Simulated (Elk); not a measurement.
Band structure of SrMg

```xyz
2
Lattice="0.0000 3.4995 3.4995 3.4995 0.0000 3.4995 3.4995 3.4995 0.0000" Properties=species:S:1:pos:R:3 pbc="T T T"
Sr    3.4995    3.4995    3.4995
Mg    0.0000    0.0000    0.0000
```

Atoms are numbered in the order listed.

Structure from Materials Project entry mp-1094298 (possibly hypothetical), not relaxed further.

Method: DFT, PBE, all-electron APW+lo, Dirac cores, scalar-relativistic bands in Elk 11.2.3 with local patches.

The runs use a Γ-centred 8×8×8 k mesh, Fermi–Dirac smearing of 0.0816 eV, R·Kmax = 8 on the mean sphere radius, lmax = 10, no spin polarisation; local orbitals for empty d or f shells were added to the species files; no run of a second program bears this one out, and levels, gaps and moments can depend on Elk's basis and start.

Points in fractions of the reciprocal vectors of this cell: Γ (0, 0, 0), X (0.5, 0, 0.5), U (0.625, 0.25, 0.625), K (0.375, 0.375, 0.75), L (0.5, 0.5, 0.5), W (0.5, 0.25, 0.75). The path joins them by straight lines in the order Γ–X–U–K–Γ–L–W–X; legs that retrace an earlier one aren't tabulated. Energies are in eV from the Fermi level.

Question: Metal or insulator at this level of theory?

Answer: No gap opens: metallic or semimetallic.

Question: Tabulate bands 7 to 13, counted from the lowest band of the run, along the path.

Answer: 
| k (1/Å) | point | band 7 | band 8 | band 9 | band 10 | band 11 | band 12 | band 13 |
| --- | --- | --- | --- | --- | --- | --- | --- | --- |
| 0.00 | Γ | -18.30 | -18.30 | -4.44 | 1.95 | 1.95 | 1.95 | 2.62 |
| 0.09 |  | -18.30 | -18.30 | -4.40 | 1.90 | 1.93 | 1.93 | 2.42 |
| 0.17 |  | -18.30 | -18.30 | -4.31 | 1.76 | 1.87 | 1.87 | 1.98 |
| 0.26 |  | -18.31 | -18.31 | -4.15 | 1.48 | 1.56 | 1.80 | 1.80 |
| 0.34 |  | -18.31 | -18.31 | -3.94 | 1.01 | 1.34 | 1.74 | 1.74 |
| 0.43 |  | -18.31 | -18.31 | -3.69 | 0.57 | 1.13 | 1.70 | 1.70 |
| 0.51 |  | -18.31 | -18.31 | -3.40 | 0.19 | 0.94 | 1.69 | 1.69 |
| 0.60 |  | -18.32 | -18.32 | -3.09 | -0.13 | 0.78 | 1.70 | 1.70 |
| 0.68 |  | -18.32 | -18.32 | -2.80 | -0.37 | 0.66 | 1.72 | 1.72 |
| 0.77 |  | -18.32 | -18.32 | -2.55 | -0.54 | 0.57 | 1.74 | 1.74 |
| 0.85 |  | -18.32 | -18.32 | -2.41 | -0.63 | 0.53 | 1.76 | 1.76 |
| 0.90 | X | -18.32 | -18.32 | -2.39 | -0.64 | 0.52 | 1.76 | 1.76 |
| 0.94 |  | -18.32 | -18.32 | -2.39 | -0.64 | 0.50 | 1.73 | 1.75 |
| 1.02 |  | -18.32 | -18.32 | -2.34 | -0.62 | 0.35 | 1.60 | 1.66 |
| 1.10 |  | -18.32 | -18.32 | -2.27 | -0.58 | 0.04 | 1.53 | 1.59 |
| 1.18 |  | -18.33 | -18.32 | -2.17 | -0.51 | -0.34 | 1.39 | 1.74 |
| 1.22 | U | -18.33 | -18.32 | -2.13 | -0.52 | -0.47 | 1.33 | 1.85 |
| 1.26 |  | -18.33 | -18.32 | -2.12 | -0.59 | -0.43 | 1.25 | 1.96 |
| 1.34 |  | -18.33 | -18.32 | -2.10 | -0.70 | -0.31 | 0.95 | 2.32 |
| 1.43 |  | -18.33 | -18.32 | -2.09 | -0.77 | -0.18 | 0.70 | 2.66 |
| 1.51 |  | -18.33 | -18.32 | -2.09 | -0.78 | -0.14 | 0.64 | 2.76 |
| 1.60 |  | -18.33 | -18.32 | -2.09 | -0.74 | -0.24 | 0.81 | 2.50 |
| 1.68 |  | -18.33 | -18.32 | -2.11 | -0.65 | -0.38 | 1.10 | 2.13 |
| 1.76 | K | -18.33 | -18.32 | -2.13 | -0.52 | -0.47 | 1.33 | 1.85 |
| 1.85 |  | -18.33 | -18.32 | -2.11 | -0.81 | -0.36 | 1.22 | 2.17 |
| 1.94 |  | -18.33 | -18.31 | -2.28 | -0.83 | -0.22 | 1.15 | 2.57 |
| 2.02 |  | -18.33 | -18.31 | -2.60 | -0.63 | -0.05 | 1.13 | 3.00 |
| 2.11 |  | -18.32 | -18.31 | -2.97 | -0.30 | 0.16 | 1.17 | 2.91 |
| 2.20 |  | -18.32 | -18.31 | -3.33 | 0.10 | 0.41 | 1.26 | 2.67 |
| 2.28 |  | -18.31 | -18.31 | -3.65 | 0.54 | 0.68 | 1.41 | 2.46 |
| 2.37 |  | -18.31 | -18.31 | -3.92 | 0.99 | 0.99 | 1.62 | 2.28 |
| 2.46 |  | -18.31 | -18.30 | -4.14 | 1.31 | 1.42 | 1.88 | 2.14 |
| 2.54 |  | -18.30 | -18.30 | -4.30 | 1.61 | 1.76 | 2.03 | 2.18 |
| 2.63 |  | -18.30 | -18.30 | -4.40 | 1.85 | 1.92 | 1.97 | 2.47 |
| 2.72 | Γ | -18.30 | -18.30 | -4.44 | 1.95 | 1.95 | 1.95 | 2.62 |
| 2.80 |  | -18.30 | -18.30 | -4.41 | 1.85 | 1.95 | 1.95 | 2.54 |
| 2.88 |  | -18.30 | -18.30 | -4.32 | 1.57 | 1.92 | 1.92 | 2.41 |
| 2.96 |  | -18.30 | -18.30 | -4.17 | 1.17 | 1.79 | 1.79 | 2.41 |
| 3.04 |  | -18.31 | -18.31 | -3.98 | 0.70 | 1.59 | 1.59 | 2.55 |
| 3.13 |  | -18.31 | -18.31 | -3.73 | 0.20 | 1.40 | 1.40 | 2.75 |
| 3.21 |  | -18.31 | -18.31 | -3.43 | -0.30 | 1.23 | 1.23 | 3.01 |
| 3.29 |  | -18.31 | -18.31 | -3.09 | -0.80 | 1.10 | 1.10 | 3.29 |
| 3.37 |  | -18.31 | -18.31 | -2.72 | -1.28 | 1.02 | 1.02 | 3.51 |
| 3.45 |  | -18.31 | -18.31 | -2.37 | -1.69 | 0.97 | 0.97 | 3.71 |
| 3.49 | L | -18.31 | -18.31 | -2.29 | -1.77 | 0.97 | 0.97 | 3.78 |
| 3.54 |  | -18.31 | -18.31 | -2.29 | -1.77 | 0.95 | 0.97 | 3.74 |
| 3.62 |  | -18.31 | -18.31 | -2.27 | -1.70 | 0.81 | 0.99 | 3.51 |
| 3.71 |  | -18.32 | -18.31 | -2.24 | -1.56 | 0.58 | 1.02 | 3.18 |
| 3.79 |  | -18.32 | -18.31 | -2.19 | -1.37 | 0.32 | 1.01 | 2.88 |
| 3.88 |  | -18.32 | -18.32 | -2.14 | -1.11 | 0.08 | 0.90 | 2.72 |
| 3.96 |  | -18.33 | -18.32 | -2.09 | -0.82 | -0.12 | 0.67 | 2.76 |
| 4.04 |  | -18.33 | -18.32 | -2.05 | -0.50 | -0.25 | 0.36 | 2.93 |
| 4.13 | W | -18.33 | -18.32 | -2.04 | -0.29 | -0.29 | 0.15 | 3.10 |
| 4.21 |  | -18.33 | -18.32 | -2.07 | -0.41 | -0.15 | 0.24 | 3.03 |
| 4.29 |  | -18.33 | -18.32 | -2.16 | -0.51 | 0.02 | 0.50 | 2.65 |
| 4.37 |  | -18.32 | -18.32 | -2.26 | -0.57 | 0.20 | 0.87 | 2.29 |
| 4.46 |  | -18.32 | -18.32 | -2.34 | -0.62 | 0.38 | 1.30 | 1.98 |
| 4.54 |  | -18.32 | -18.32 | -2.39 | -0.64 | 0.50 | 1.69 | 1.79 |
| 4.58 | X | -18.32 | -18.32 | -2.39 | -0.64 | 0.52 | 1.76 | 1.76 |

Run time: the Elk run behind this (2 atoms in its input) took 3 min (wall time) on one thread of Arm Neoverse N1. The command was `OMP_NUM_THREADS=1 elk`. The host was shared, so the time is rough.
